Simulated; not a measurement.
## Energy ranking of NaFe2O4 structures

Computed with DFT PBE, scalar-relativistic, plane waves, PAW. All cells share a 420 eV cutoff and Γ-centred k meshes spaced at most about 0.3 Å⁻¹ (about 0.25 or finer for metals, 2π included). Spin is collinear.

Energies over the elements count from the elements' standard structures at the same level (O₂ as a molecule), with no fitted energy shifts.

Temperature and zero-point effects are left out. Only the structures computed here compete, so a lower one can exist. In such compounds of Fe a zero gap at this level may well be an artefact, since no Hubbard U is applied. The magnetic state reached may not be the lowest.

Invented guesses and database cells were relaxed alike, and ends that match in structure, energy and magnetic state were merged. ΔE counts from the first row. Coordination counts O atoms around Fe and Na (those within 1.25 times the shortest such distance or 1.15 times the sum of covalent radii, 1.27 where that leaves under three; a plus sign parts nearer from farther groups; the shortest distance is added where it exceeds 1.18 times the sum of covalent radii; a slash parts the counts of unlike sites). The ends were matched against large subsets of the Crystallography Open Database and the Materials Project, so a missing match doesn't prove that a structure is unreported.

| # | reached from | type and space group | atoms | Å³/atom | coordination | ΔE (meV/atom) | gap on mesh (eV) | moments | in databases |
| --- | --- | --- | --- | --- | --- | --- | --- | --- | --- |
| 1 | a Materials Project cell (its symmetry changed) | P2/m (No. 10) | 7 | 11.0 | Na 6, Fe 6 | 0 | 0.00 | parallel, 1.3 μB | Materials Project, symmetry changed |
| 2 | random cell | P6/mmm (No. 191) | 7 | 16.2 | Na 12+12 from 3.5 Å, Fe 2 | 1512 | 0.00 | parallel, 2.3 μB | no match |
| 3 | random cell | F-43m (No. 216) | 7 | 14.6 | Na 4, Fe 12 from 3.0 Å/12 from 3.2 Å | 2780 | 0.00 | parallel, 3.4 μB | no match |

The lowest: Space group P2/m (No. 10), monoclinic, a = 4.756 Å, b = 2.886 Å, c = 5.838 Å, β = 106.9°. Na is surrounded by 6 O at 2.41–2.42 Å, 2 Na at 2.89 Å and 6 Fe at 3.19–3.26 Å; around Fe on its first site lie 6 O at 1.90–1.92 Å, 6 Fe at 2.78–2.89 Å and 4 Na at 3.26 Å; around Fe on its second site lie 6 O at 1.89–1.93 Å, 6 Fe at 2.78–2.89 Å and 2 Na at 3.19 Å; around O on its first site lie 3 Fe at 1.89–1.92 Å and 1 Na at 2.42 Å; O on its second site is surrounded by 3 Fe at 1.90–1.93 Å and 2 Na at 2.41 Å. Its energy over the elements is −1.40 eV/atom. A negative formation energy is needed for stability but isn't enough: competing phases decide. Materials Project cells can be hypothetical, and an observed structure of this formula, if there is one, may be missing.

```
Na Fe O
1.0
     4.75639    0.00000    0.00000
     0.00000    2.88619    0.00000
    -1.69302    0.00000    5.58732
Na Fe O
1 2 4
Direct
  0.50000 0.00000 0.50000
  0.50000 0.50000 0.00000
  0.00000 0.00000 0.00000
  0.27418 0.00000 0.82123
  0.77099 0.50000 0.81718
  0.72582 0.00000 0.17877
  0.22901 0.50000 0.18282
```

The second: Space group P6/mmm (No. 191), hexagonal, a = 5.204 Å, c = 4.830 Å. Na is surrounded by 6 Fe at 3.00 Å; Fe is surrounded by 2 O at 1.74 Å, 3 Fe at 3.00 Å and 3 Na at 3.00 Å; O is surrounded by 1 O at 1.34 Å and 1 Fe at 1.74 Å. Counting O atoms around Fe and Na, the first has Na 6, Fe 6 and the second has Na 12+12 from 3.5 Å, Fe 2. The second holds O–O pairs (shortest 1.34 Å, as in superoxide); in the first the shortest O–O distance is 2.52 Å. Cells relaxed within their symmetry can be saddle points. Some candidate types were left out of the draw beforehand, so a known form may be missing.
